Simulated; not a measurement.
## Calculated with an electronic-structure code: KCoF₆, settings compared

Launch command:

```bash
dft run input.yaml --threads 1 --pin off --max-ram 2560MiB --backend cpu --events-out ev --progress --plain --runs-dir out
```

The input file (plane waves):

```yaml
crystal:
  lattice:
    - [4.93116, 0.0, 0.0]
    - [-0.616331, 4.892489, 0.0]
    - [-0.616331, -0.698839, 4.842328]
  atoms:
    - { symbol: Co, position: [0.0, 0.0, 0.0] }
    - { symbol: F, position: [0.717, 0.789, 0.103] }
    - { symbol: F, position: [0.103, 0.717, 0.789] }
    - { symbol: F, position: [0.789, 0.103, 0.717] }
    - { symbol: F, position: [0.283, 0.211, 0.897] }
    - { symbol: F, position: [0.897, 0.283, 0.211] }
    - { symbol: F, position: [0.211, 0.897, 0.283] }
    - { symbol: K, position: [0.5, 0.5, 0.5] }
  symmetry: { tolerance: 0.0003 }
kpoints:
  mp_grid: { grid: [4, 4, 4], shift: [0, 0, 0] }
magnetization:
  spin_polarized: false
scf:
  occupations: { method: fermi_dirac }
hamiltonian:
  pseudopotentials: { kind: paw }
  xc: r2scan
basis:
  ecutwfc: 500
output:
  forces: true
  stress: true
  eigenvalues: true
relax:
  max_steps: 40
  cell: {}
```

Origin of the cell: a known structure type with other elements, at an estimated volume, so it need not be a known compound.

The smearing width isn't typed, so it takes its default of 0.1 eV.

Output of this run (shortened):

```
Warning: crystal.lattice misses the space group found at crystal.symmetry.tolerance 3.0e-4 in a digit that the deck types, which is why this is a warning: making the lattice exact moves one o […]
Pseudopotentials: kind: paw
Pseudopotential: Co, paw, valence charge 17, recommended cutoff 500 eV (meta_gga), Co.paw
Pseudopotential: F, paw, valence charge 7, recommended cutoff 500 eV (meta_gga), F.paw
Pseudopotential: K, paw, valence charge 9, recommended cutoff 500 eV (meta_gga), K.paw
Functional definition: r2SCAN
  exchange = r2scan_x(k0 = k0, k1 = k1, a1 = a1)
  correlation = r2scan_c
Crystal: 8 atoms, lattice volume = 116.824 Å³
Basis set: ecut = 500 eV, 2979 PW (Γ), exchange–correlation on 144×144×144 points (64 copies of the dense FFT grid, shifted against one another)
Bands: 42, of which v1, the nominal top of the filled ones, is band 34 counted from 1 (33 counted from 0)
[… 12 lines left out …]
Initial density: superposition of atomic densities (neutral atoms: chi_scale 0, normalization atom), corrected by the library's trained network
Functional: x = r2scan, c = r2scan; τ floored in thin density (d = 2e-4 eV/Å³)
SCF iter   1: F=—  HF=-11530.816907 eV  Δρ=5.03e-2  dr2=2.60e0  dr2_τ=3.15e-1  defer=7
SCF iter   2: F=—  HF=-11530.777790 eV  Δρ=3.63e-2  dr2=1.30e0  dr2_τ=1.52e-1  defer=14
SCF iter   3: F=—  HF=-11530.786375 eV  Δρ=3.37e-2  dr2=9.66e-1  dr2_τ=5.68e-2  defer=14
SCF iter   4: F=—  HF=-11530.741843 eV  Δρ=2.07e-2  dr2=3.47e-1  dr2_τ=2.89e-2  defer=14
SCF iter   5: F=—  HF=-11530.721399 eV  Δρ=5.99e-3  dr2=2.85e-2  dr2_τ=8.44e-4  defer=14
SCF iter   6: F=—  HF=-11530.720779 eV  Δρ=8.89e-4  dr2=4.25e-4  dr2_τ=4.98e-5  defer=14
SCF iter   7: F=—  HF=-11530.720859 eV  Δρ=2.91e-4  dr2=4.31e-5  dr2_τ=6.32e-6  defer=14
SCF iter   8: F=—  HF=-11530.720900 eV  Δρ=5.82e-5  dr2=2.74e-6  dr2_τ=3.29e-7  defer=14
SCF iter   9: F=—  HF=-11530.720901 eV  Δρ=1.20e-5  dr2=1.20e-7  dr2_τ=1.70e-8  defer=14
SCF iter  10: F=-11530.720901 eV  HF=-11530.720901 eV  Δρ=1.66e-6  dr2=1.43e-9  dr2_τ=3.95e-10
relax step   1: F+E_penalty+E_count = -11530.720901 eV  Δ(F+E_penalty+E_count) = +0.000e0 eV  max|allowed force component| = 9.703e-1 eV/Å  Δτ_max = 0.0000 Å  P = -5.954 GPa  Ω = 116.824 Å³ […]
relax step   2: F+E_penalty+E_count = -11531.094836 eV  Δ(F+E_penalty+E_count) = -3.739e-1 eV  max|allowed force component| = 4.445e-1 eV/Å  Δτ_max = 0.1175 Å  P = -3.532 GPa  Ω = 107.449 Å³ […]
relax step   3: F+E_penalty+E_count = -11531.156096 eV  Δ(F+E_penalty+E_count) = -6.126e-2 eV  max|allowed force component| = 1.077e-1 eV/Å  Δτ_max = 0.0543 Å  P = +0.818 GPa  Ω = 103.657 Å³ […]
relax step   4: F+E_penalty+E_count = -11531.161881 eV  Δ(F+E_penalty+E_count) = -5.785e-3 eV  max|allowed force component| = 1.775e-2 eV/Å  Δτ_max = 0.0347 Å  P = -0.090 GPa  Ω = 104.647 Å³ […]
relax step   5: F+E_penalty+E_count = -11531.164509 eV  Δ(F+E_penalty+E_count) = -2.628e-3 eV  max|allowed force component| = 3.159e-2 eV/Å  Δτ_max = 0.0350 Å  P = -0.220 GPa  Ω = 103.885 Å³ […]
relax step   6: F+E_penalty+E_count = -11531.165150 eV  Δ(F+E_penalty+E_count) = -6.406e-4 eV  max|allowed force component| = 9.147e-3 eV/Å  Δτ_max = 0.0131 Å  P = -0.068 GPa  Ω = 103.643 Å³ […]
relax step   7: F+E_penalty+E_count = -11531.165244 eV  Δ(F+E_penalty+E_count) = -9.381e-5 eV  max|allowed force component| = 1.698e-3 eV/Å  Δτ_max = 0.0014 Å  P = +0.019 GPa  Ω = 103.559 Å³ […]
relax step   8: F+E_penalty+E_count = -11531.151693 eV  Δ(F+E_penalty+E_count) = +1.355e-2 eV  max|allowed force component| = 2.747e-3 eV/Å  Δτ_max = 0.0000 Å  P = +0.079 GPa  Ω = 103.559 Å³  stress off target by 9.87e-2 GPa […]
relax step   9: F+E_penalty+E_count = -11531.151507 eV  Δ(F+E_penalty+E_count) = +1.859e-4 eV  max|allowed force component| = 1.069e-3 eV/Å  Δτ_max = 0.0023 Å  P = +0.001 GPa  Ω = 103.849 Å³ […]
relax step  10: F+E_penalty+E_count = -11531.151719 eV  Δ(F+E_penalty+E_count) = -2.124e-4 eV  max|allowed force component| = 1.072e-3 eV/Å  Δτ_max = 0.0000 Å  P = -0.001 GPa  Ω = 103.849 Å³  stress off target by 1.94e-3 GPa […]
SCF 10 converged in 7 iterations: F = -11531.151719 eV  dr2 = 3.55e-11
basis re-selected at this cell: Δ(F+E_penalty+E_count) = -2.124e-4 eV, ΔP = -0.002 GPa vs the last step (what re-selecting the basis moved, of the pressure what is left beyond the Pulay corre […]
SCF converged after 7 iterations
Free energy (F): -11531.151719 eV
Harris-Foulkes:  -11531.151719 eV  (|F-HF|=2.36e-11)
Internal energy: -11530.842049 eV  (E = F + TS)
E sigma→0 (E₀):  -11530.996884 eV
Entropy (-TS):   -0.309670 eV (-38.709 meV/atom)
Fermi energy:    1.115865 eV
--- Per-component energies (eV) ---
  E_band       = -966.084401
  E_kinetic    = 1942.501785
  E_local      = -9331.721313  (includes V_loc(G=0)·N_el)
  E_nonlocal   = 886.752699
  E_hartree    = 3739.589944
  E_xc         = -763.792528
  E_vxc        = -1108.605857  (∫ρ·V_xc dr)
  E_paw        = -3508.519465  (= ΣΔE_a)
  E_vpaw       = -911.150333  (= ΣTr[D̂ρ^β])
  E_aug_tail   = 0.006314  (compensation charges beyond the density's cutoff)
  E_vtau       = 76.952683  (kinetic-family band-sum trace: ∫τ·v_τ [+ j·A + Jᵃ·Aᵃ] dr)
  E_ewald      = -4494.979745
  E_core_change = -0.679740  (= ΣΔE_core)
  E_smearing   = -0.309670  (= −TS)
  Σ components = -11531.151719   (vs F -11531.151719, Δ=0.00e0)
--- Forces (eV/Å), atoms counted from 1 ---
  atom   1  Co     0.000000    -0.000000     0.000000
  atom   2  F     -0.001072    -0.000666     0.000566
  atom   3  F      0.000784    -0.000982    -0.000579
  atom   4  F     -0.000527     0.000724    -0.001054
  atom   5  F      0.001072     0.000666    -0.000566
  atom   6  F     -0.000784     0.000982     0.000579
  atom   7  F      0.000527    -0.000724     0.001054
  atom   8  K     -0.000000    -0.000000    -0.000000
  max |Σ_I F_I| component: 1.30e-18 eV/Å
--- Stress (GPa, compression-positive) ---
       -0.001013      -0.000350      -0.000404
       -0.000350      -0.001101      -0.000458
       -0.000404      -0.000458      -0.001233
  P = ⅓ Tr σ = -0.0011 GPa (-0.011 kbar)
--- Relaxed structure (8 steps of the walk, 8 accepted, 2 SCFs on fresh bases) ---
  F+E_penalty+E_count = -11531.151719 eV   max|allowed force component| = 1.072e-3 eV/Å   (the final SCF, on the basis selected at the relaxed cell)
  cell:  # Å, volume = 103.8489 Å³
    - [4.746148, -0.015944, -0.018410]
    - [-0.609025, 4.706938, -0.018412]
    - [-0.609025, -0.690558, 4.656042]
  atoms:
    - { symbol: Co, position: [7.990e-19, 5.374e-19, 2.043e-19] }
    - { symbol: F, position: [0.688518, 0.800545, 0.075356] }
    - { symbol: F, position: [0.075356, 0.688518, 0.800545] }
    - { symbol: F, position: [0.800545, 0.075356, 0.688518] }
    - { symbol: F, position: [0.311482, 0.199455, 0.924644] }
    - { symbol: F, position: [0.924644, 0.311482, 0.199455] }
    - { symbol: F, position: [0.199455, 0.924644, 0.311482] }
    - { symbol: K, position: [0.500000, 0.500000, 0.5] }
```

The same input was run again with these changes:

1. `hamiltonian.hubbard` default → { sites: [{ species: Co, l: d, u_eff: 5.0 }], double_counting: amf }; `relax.f_tol` default → 0.1; `relax.max_displacement` default → 0.3
2. `kpoints.mp_grid.grid` [4, 4, 4] → [6, 6, 6]; `hamiltonian.pseudopotentials` { kind: paw } → { kind: nc }; `magnetization` { spin_polarized: false } → { noncollinear: true, spin_orbit: true }; typed moments: none
3. `hamiltonian.xc` r2scan → revpbe; `basis.ecutwfc` 500 → "600 eV"; `kpoints.mp_grid.grid` [4, 4, 4] → [1, 1, 1]
4. `relax.f_tol` default → 1.0e-09; `relax.max_steps` 40 → 30; `scf.max_iter` default → 75

```json
{"run": "base", "end": "converged", "SCF iterations": "82", "volume (Å³/atom)": "12.98", "max force component (eV/Å)": "0.001", "moment (μB)": "–", "ΔE(σ→0) (meV/atom)": "0"}
{"run": "1", "end": "converged", "SCF iterations": "181", "volume (Å³/atom)": "12.55", "max force component (eV/Å)": "0.005", "moment (μB)": "–", "ΔE(σ→0) (meV/atom)": "–"}
{"run": "2", "end": "input refused", "SCF iterations": "0", "volume (Å³/atom)": "–", "max force component (eV/Å)": "–", "moment (μB)": "–", "ΔE(σ→0) (meV/atom)": "–"}
{"run": "3", "end": "converged", "SCF iterations": "109", "volume (Å³/atom)": "18.90", "max force component (eV/Å)": "0.004", "moment (μB)": "–", "ΔE(σ→0) (meV/atom)": "–"}
{"run": "4", "end": "relaxation steps ran out", "SCF iterations": "125", "volume (Å³/atom)": "–", "max force component (eV/Å)": "–", "moment (μB)": "–", "ΔE(σ→0) (meV/atom)": "–"}
```

Energies are compared only where functional, datasets, charge and starting cell are the same.

Not properties of the system: run 3 (too coarse or loose: `kpoints.mp_grid.grid` = [1, 1, 1]).

Caveats of the base run: no spin polarisation, so a magnetic state may lie lower; the k mesh is coarse if the cell is a metal; the relaxation held the start's symmetry, so the end may be a saddle point.


The base run ran for 57 s of wall time on 1 CPU thread(s) of a shared host, from the program's own first density.
